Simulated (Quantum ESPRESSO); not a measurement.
Quadrupole interaction in ZrZnF$_{6}$ (changed cell)

```yaml
crystal:
  lattice:
    - [0.00000, 4.02890, 4.02890]
    - [4.02890, 0.00000, 4.02890]
    - [4.02890, 4.02890, 0.00000]
  atoms:
    - { symbol: Zr, position: [0.00000, 0.00000, 0.00000] }
    - { symbol: Zn, position: [0.50000, 0.50000, 0.50000] }
    - { symbol: F, position: [0.74518, 0.25482, 0.25482] }
    - { symbol: F, position: [0.25482, 0.74518, 0.74518] }
    - { symbol: F, position: [0.25482, 0.74518, 0.25482] }
    - { symbol: F, position: [0.74518, 0.25482, 0.74518] }
    - { symbol: F, position: [0.25482, 0.25482, 0.74518] }
    - { symbol: F, position: [0.74518, 0.74518, 0.25482] }
```
The cell was made here from a computed Materials Project entry: F3 and its equivalents moved by 0.04 Å along (1.00, 0.00, 0.00), space group kept. The parent is ZrZnF6 in Fm-3m; whether this form has been observed was not checked. Stability against distortions was not tested. The run has no spin polarisation.

Computed: field gradients by PBE PAW (JTH datasets; density from pw.x of a modified build of Quantum ESPRESSO, gradients reconstructed from it by a script), 22.5 Ha, k-mesh 5×5×5 through Γ.

| site | site symmetry | Vzz (10²¹ V/m²) | η_Q | ∣C_Q∣ (MHz) |
|---|---|---|---|---|
| Zr (atom 1) | m-3m | 0 | – | 0 (⁹¹Zr) |
| Zn (atom 2) | m-3m | 0 | – | 0 (⁶⁷Zn) |
| F (atoms 3, 4, 5, 6, 7, 8) | 4mm | 8.51 | 0.00 | – |

Quadrupole moments taken as inputs (sizes, barn, from the tables of PySCF and pymatgen): ⁹¹Zr 0.176, ⁶⁷Zn 0.15.

Convention: |Vzz| is the largest principal value, η_Q = (Vxx − Vyy)/Vzz, |C_Q| = |eQVzz/h|. Cores are frozen. Against all-electron runs on small test molecules, this scheme's |Vzz| missed by −6 to +4 % (−29 % in KF) on F.
